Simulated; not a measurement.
With the unnamed program at the PBEsol level (PAW), Ga₂W in the orthorhombic phase (Fddd; Ga on 16f, W on 8b) relaxes to a = 4.950 Å, b = 8.294 Å, c = 8.725 Å. Its formation energy from the elements is 0.023 eV/atom, with no fitted shifts.

Electronic character: metallic (no gap).

An equation-of-state fit gives a bulk modulus of 175 GPa.

The start of the workflow was typed in or built on a structure type; neither database checked (COD, Materials Project) lists it. Whether it is the stable phase at ambient conditions was not checked. The cell was relaxed with PBEsol under the symmetry of its start; whether a distortion lowers the energy is not shown. The run is not spin-polarised. Axis ratios of metals converge slowly with the k-mesh, so a and c are less sure than the volume. The references are the lowest solids computed at this level, not always the standard phases. Spin–orbit coupling is left out wherever it is not named.

Potentials: the earlier of the program's two PAW sets. The files were generated under PBE; for other functionals the program regenerates the frozen cores, and for LDA and PBEsol the local potential too.
